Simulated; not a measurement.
Starting structure of a cell relaxation (symmetry kept):

```
CELL_PARAMETERS angstrom
-1.96262 1.96262 5.72572
1.96262 -1.96262 5.72572
1.96262 1.96262 -5.72572
ATOMIC_POSITIONS crystal
Ba 0.00000 0.00000 0.00000
B 0.31768 0.31768 0.00000
B 0.68232 0.68232 0.00000
Rh 0.75000 0.25000 0.50000
Rh 0.25000 0.75000 0.50000
```

These are results of an electronic-structure code, DFT PBE+D3(BJ), scalar-relativistic, plane waves, PAW, not measurements.

Cutoff 420 eV; k points 12×12×12 on the computed 5-atom cell (Γ-centred); Gaussian smearing, width 0.10 eV; no spin polarisation.

Question: What does it relax to?

Answer: The volume drops by 0.58 Å³/atom to 17.06 Å³/atom, and the energy falls by 5.3 meV/atom. Final structure:
```
CELL_PARAMETERS angstrom
-1.94758 1.94758 5.62286
1.94758 -1.94758 5.62286
1.94758 1.94758 -5.62286
ATOMIC_POSITIONS crystal
Ba 0.00000 0.00000 0.00000
B 0.32026 0.32026 0.00000
B 0.67974 0.67974 0.00000
Rh 0.75000 0.25000 0.50000
Rh 0.25000 0.75000 0.50000
```

Cost: 1 run of about 2.1 core-minutes, on Intel Xeon Platinum 8259CL (Skylake/Cascade Lake) (shared hosts).